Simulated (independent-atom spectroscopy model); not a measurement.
Angle-resolved photoemission from 3.7 nm ZnO on GaN

Model calculation of the angle-resolved photoelectron peak ratio of a uniform film on a substrate, with effective attenuation lengths from TPP-2M inelastic mean free paths (nominal band gaps) corrected for elastic scattering by the single-scattering albedo, Dirac-Hartree-Slater cross sections, magic-angle geometry in the dipole approximation. Angles are from the surface normal. Film ZnO (5.52 g/cm³) on GaN (6.15 g/cm³), photon energy 5414.7 eV, peaks Zn 2s (film) and Ga 2s (substrate).

Attenuation lengths: 5.79 nm for the film peak in the film, 5.66 nm for the substrate peak in the film and 5.36 nm in the substrate.

The ratio is R = R∞·[1 − exp(−d/(L_f cos θ))]/exp(−d/(L_s cos θ)), with L_f and L_s the first two lengths and R∞ = 0.9139 the ratio of the bulk signals, which holds the third.

| emission angle (°) | film/substrate ratio |
| --- | --- |
| 0 | 0.830 |
| 10 | 0.847 |
| 20 | 0.904 |
| 30 | 1.01 |
| 40 | 1.21 |
| 45 | 1.37 |
| 50 | 1.59 |
| 55 | 1.92 |
